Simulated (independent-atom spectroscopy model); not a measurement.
# X-ray reflectivity of Sn / Bi₂Se₃ / Cu / GaAs / SrTiO₃

Simulated: specular X-ray reflectivity by Parratt recursion with Névot-Croce roughness and Henke factors; no beam divergence or background; θ is the grazing angle of incidence, not 2θ. Photon energy 17479.3 eV; layers from the top.

```
 layer  density (g/cm³)  thickness (nm)  roughness of its top (nm)
    Sn             6.82            1.63                       0.27
Bi₂Se₃              6.8            39.5                       0.54
    Cu             8.49             5.6                        0.6
  GaAs             4.99            2.13                       0.71
SrTiO₃             5.12       substrate                       0.71
```

```tsv
θ (°)	log₁₀ R
0.06	-0.02
0.07	-0.03
0.08	-0.04
0.09	-0.04
0.1	-0.05
0.11	-0.06
0.12	-0.08
0.13	-0.10
0.14	-0.14
0.15	-0.24
0.16	-0.47
0.17	-0.69
0.18	-0.98
0.19	-0.89
0.2	-1.51
0.21	-1.26
0.22	-1.17
0.23	-1.86
0.24	-1.76
0.25	-1.38
0.26	-1.69
0.27	-2.64
0.28	-1.83
0.29	-1.69
0.3	-2.13
0.31	-2.75
0.32	-2.09
0.33	-2.02
0.34	-2.42
0.35	-2.79
0.36	-2.41
0.37	-2.36
0.38	-2.63
0.39	-2.79
0.4	-2.67
0.41	-2.72
0.42	-2.87
0.43	-2.82
0.44	-2.80
0.45	-3.01
0.46	-3.19
0.47	-2.93
0.48	-2.85
0.49	-3.11
0.5	-3.56
0.51	-3.17
0.52	-2.94
0.53	-3.10
0.54	-3.69
0.55	-3.55
```

The reflectivity stays below one half from 0.16° on. Away from its ends the grid shows 11 minima deeper than 0.02 in log₁₀ R, and log₁₀ R is -3.5 at 0.55°.
